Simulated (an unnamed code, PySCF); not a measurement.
### Question
Name substances whose values fall in all of these windows: atomisation energy 400 to 610 kcal/mol (CCSD(T)/CBS(cc-pV(Q+d)Z,cc-pV(5+d)Z) + [CCSDT(Q) - CCSD(T)]/cc-pV(D+d)Z + core + X2C, the unnamed code); mean static polarisability 41 to 55 bohr³ (PBE/def2-TZVPD, PySCF).

### Answer
Several could match; the one computed here: 

```json
[
 {"substance": "CH5Si (SMILES C[SiH2], multiplicity 2)", "atomisation energy": "531.1 kcal/mol", "mean static polarisability": "48.4 bohr³", "conditions": "electronic, to ground-state atoms. No spin-orbit coupling; gas phase, geometry TPSSh-D3(BJ)/def2-TZVP"}
]
```

Stability and synthesis are not judged here.
